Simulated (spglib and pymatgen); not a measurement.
Total pair distribution g(r) of the ideal crystal, all pairs weighted alike, broadened by a Gaussian of σ = 0.08 Å:

(r (Å), g(r)): (1.9, 0.00); (2.0, 0.01); (2.1, 0.34); (2.2, 2.97); (2.3, 5.42); (2.4, 2.09); (2.5, 0.17); (2.6, 0.00); (2.7, 0.00); (2.8, 0.00); (2.9, 0.00); (3.0, 0.06); (3.1, 1.17); (3.2, 4.81); (3.3, 4.15); (3.4, 0.75); (3.5, 0.03); (3.6, 0.00); (3.7, 0.01); (3.8, 0.25); (3.9, 1.65); (4.0, 2.27); (4.1, 0.66); (4.2, 0.04); (4.3, 0.00); (4.4, 0.09); (4.5, 0.77); (4.6, 1.34); (4.7, 0.49); (4.8, 0.04); (4.9, 0.08); (5.0, 1.23); (5.1, 4.12); (5.2, 2.90); (5.3, 0.43); (5.4, 0.10); (5.5, 1.24); (5.6, 3.56); (5.7, 2.14); (5.8, 0.27); (5.9, 0.01); (6.0, 0.00)

### Question
Which structure gives this pair distribution?
(A) ZrN, Fm-3m (No. 225), a = b = c = 4.5885 Å, α = β = γ = 90.00°
(B) HfN, Fm-3m (No. 225), a = b = c = 4.5117 Å, α = β = γ = 90.00°
(C) ZrS2, P-3m1 (No. 164), a = b = 3.6914 Å, c = 6.0411 Å, α = β = 90.00°, γ = 120.00°
(D) ZrSi2, Cmcm (No. 63), a = 3.6835 Å, b = 14.8711 Å, c = 3.6732 Å, α = β = γ = 90.00°

### Answer
A, ZrN, Fm-3m (No. 225), a = b = c = 4.5885 Å, α = β = γ = 90.00°

Other candidates: ZrS2, DFT-relaxed, Materials Project mp-1186; ZrSi2, DFT-relaxed, Materials Project mp-1515; HfN, DFT-relaxed, Materials Project mp-2828.

Coordinates from mp-1352 of the Materials Project (computed, not measured). Analysis: spglib and pymatgen, 0.01 Å.
